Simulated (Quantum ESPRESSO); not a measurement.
Field gradients of InF3 from the PAW reconstruction of the field gradient on a scalar-relativistic PBE ground state (a modified build of Quantum ESPRESSO, JTH datasets). The input of pw.x:

```
&CONTROL
  calculation = 'scf'
  prefix = 'x'
  pseudo_dir = './pseudo'
  outdir = './out'
  tprnfor = .true.
/
&SYSTEM
  ibrav = 0
  nat = 8
  ntyp = 2
  ecutwfc = 45
  ecutrho = 180
  occupations = 'fixed'
  nbnd = 38
/
&ELECTRONS
  conv_thr = 1e-11
/
ATOMIC_SPECIES
In 114.818 In.GGA_PBE-JTH.UPF
F 18.998 F.GGA_PBE-JTH.UPF
CELL_PARAMETERS angstrom
    2.602139850955     1.502346143418     4.907507000000
   -2.602139850955     1.502346143418     4.907507000000
   -0.000000000000    -3.004692286836     4.907507000000
ATOMIC_POSITIONS crystal
In     0.500000000000     0.500000000000     0.500000000000
In    -0.000000000000     0.000000000000    -0.000000000000
F      0.395710000000     0.750000000000     0.104290000000
F      0.604290000000     0.250000000000     0.895710000000
F      0.104290000000     0.395710000000     0.750000000000
F      0.895710000000     0.604290000000     0.250000000000
F      0.750000000000     0.104290000000     0.395710000000
F      0.250000000000     0.895710000000     0.604290000000
K_POINTS automatic
5 5 5 0 0 0
```
The geometry is a computed Materials Project entry, not a measured one. It is InF3 in R-3c; whether this form has been observed was not checked. Stability against distortions was not tested. Forces on the atoms reach 0.11 eV/Å at this level.

Vzz is the sum of three terms, each taken along its main axis: the smooth valence density, the ions (nucleus and frozen core) with the augmentation charges of all other spheres, and the all-electron minus smooth density in the atom's own sphere. The split hangs on the datasets.  Cores are frozen. Against all-electron runs on small test molecules, this scheme's |Vzz| missed by −17 % on In, −6 to +4 % (−29 % in KF) on F. Spin–orbit coupling is left out, a limit on In.

| site | smooth valence density | ions and other spheres | own sphere | Vzz (a.u.) |
|---|---|---|---|---|
| In (atoms 1, 2) | -0.025 | 0.025 | [?] | [?] |
| F (atoms 3, 4, 5, 6, 7, 8) | -0.172 | 0.400 | [?] | [?] |

Q: What belongs in the gaps?

A: 
- In (atoms 1, 2), own sphere: -0.181
- In (atoms 1, 2), Vzz (a.u.): -0.182
- F (atoms 3, 4, 5, 6, 7, 8), own sphere: 1.061
- F (atoms 3, 4, 5, 6, 7, 8), Vzz (a.u.): 1.289
